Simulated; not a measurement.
A generated cell, not matched to a known phase here, of CuTe: F-43m (No. 216), cF8, zinc blende type; a = 5.786 Å, b = 5.786 Å, c = 5.786 Å, α = 90.00°, β = 90.00°, γ = 90.00°; Te 4c (0.250, 0.250, 0.250); Cu 4a (0.000, 0.000, 0.000). Level of theory: PBEsol (plane waves to 420 eV, PAW, scalar-relativistic). Element references, the lowest calculated here: Te (P3₁21), Cu (Fm-3m).

Q: What formation energy of this F-43m form of CuTe from the elements does PBEsol give?

A: 0.02 eV/atom.

Q: How does this cell stand against the other phases calculated?

A: It lies 0.02 eV/atom above their hull: CuTe → Cu + Te (Te P3₁21, Cu Fm-3m) releases that much. A lower structure of this composition may exist.

Hull of the energies calculated here, no anion corrections, zero temperature, no zero-point energy; an uncalculated phase could lie lower. Values are rounded to 0.01 eV/atom. Not shown to be the ambient phase of their composition (a lower form may be missing, and a cell relaxed within its start's symmetry can be a saddle point): CuTe (F-43m). Spin-orbit coupling is missing from these energies, which matters for elements this heavy. The compounds carry no spin polarisation. The relaxed primitive cell holds an odd number of electrons. A magnetic state may lie lower.
